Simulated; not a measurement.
A: Ru (hcp, Mg type), a = 2.722 Å, b = 2.722 Å, c = 4.291 Å, α = 90.00°, β = 90.00°, γ = 120.00°
B: TiO$_{2}$ (anatase), a = 3.799 Å, b = 3.799 Å, c = 9.701 Å, α = 90.00°, β = 90.00°, γ = 90.00°
C: SrTl₂ (space group P6_3/mmc), a = b = 5.2227 Å, c = 8.3780 Å, α = β = 90.00°, γ = 120.00°
D: LaReN3 (space group R-3c), a = b = 5.605 Å, c = 13.660 Å, α = β = 90.00°, γ = 120.00°

Scan: energy against volume (even scaling of the relaxed cell, symmetry kept). All come from one method, each on a k mesh of its own. All were relaxed with their symmetry unable to fall. LaReN3 is run without spin polarisation. Ru is run without spin polarisation. Spin-orbit coupling is left out. This structure of LaReN3 comes from the Materials Project and wasn't matched to a measured cell, so whether it has been observed is unchecked. TiO2 is run without spin polarisation.

Q: Rank these by bulk modulus at fixed cell shape (fitted) (highest first), as PBE (plane waves to 420 eV, PAW, scalar-relativistic) gives it.

A: A (311 GPa), D (252 GPa), B (188 GPa), C (27.6 GPa)

(Under strain, the slope of the energy per volume gives the stress and its curvature an elastic modulus.)
